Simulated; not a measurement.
The relaxed structure here is a generated cell of BP: the first start was made by placing the elements on the sites of a structure type, and the end was not matched to a known phase here, so it may be hypothetical. Known forms of BP include space group No. 216.

The end point of a relaxation of BP. Space group Pmmm (No. 47). All values below come from r2SCAN (plane waves to 500 eV, PAW, scalar-relativistic).

```cif
data_B4P4
_chemical_formula_sum 'B4 P4'
_space_group_name_H-M_alt 'Pmmm'
_space_group_IT_number 47
_space_group_name_Hall '-P 2 2'
_cell_length_a 3.05059
_cell_length_b 5.30164
_cell_length_c 5.94463
_cell_angle_alpha 90.000
_cell_angle_beta 90.000
_cell_angle_gamma 90.000
loop_
_atom_site_label
_atom_site_type_symbol
_atom_site_symmetry_multiplicity
_atom_site_Wyckoff_symbol
_atom_site_fract_x
_atom_site_fract_y
_atom_site_fract_z
_atom_site_occupancy
B1 B 2 s 0.50000 0.00000 0.15574 1
B2 B 1 e 0.00000 0.50000 0.00000 1
B3 B 1 g 0.00000 0.50000 0.50000 1
P1 P 4 u 0.00000 0.25275 0.24064 1
```

For BP, the volume per atom is 12.02 Å³ and the band gap is zero (metallic). The density of states at the Fermi level comes out as about 0.29 states/eV/atom (0.05 eV Fermi–Dirac broadening, 15×9×8 k-mesh) and the shortest distances is B–B 1.85 Å; B–P 1.94 Å; P–P 2.62 Å. The k-mesh is 15×9×8.

Band energies at high-symmetry points (eV from the Fermi level; labels of this space group; no spin-orbit coupling), from −5 eV up to 4.2 eV:

```tsv
point	energies
Γ	-4.95 -3.53 -3.17 -1.50 -1.43 1.31 1.34 1.75 2.19 2.42 3.09 3.09 3.15 4.03
X	-4.99 -4.47 -2.86 -2.45 -0.71 -0.44 0.45 1.63 3.06 3.13
S	-3.52 -3.08 -2.29 -2.26 -1.63 -1.40 -0.38 1.85 2.49 2.87 3.90 4.07
Y	-4.52 -2.92 -2.90 -2.65 -2.58 -1.33 -1.12 0.46 1.68 1.88 2.94 3.10 3.38
Z	-3.77 -3.45 -3.39 -3.28 -1.98 -0.35 0.42 2.02 2.10 2.41 2.45 2.59 2.75 3.90
U	-4.91 -3.79 -2.82 -2.25 -2.05 -1.79 1.76 2.03 2.71 3.07 4.06
R	-4.99 -4.98 -2.71 -2.69 -2.44 -2.21 -0.74 -0.47 -0.28 3.04 3.25 3.29
T	-4.77 -2.79 -2.25 -1.36 -0.68 -0.08 0.46 3.76 3.97 4.19 4.23
```

No spin polarisation in the result.

The run could not lose the symmetry of its start: the end is stationary, and may be a saddle point rather than a minimum.

It was reached from a disturbed copy of a P4₂/mmc (No. 131) cell, against which it lies -0.06 eV/atom.
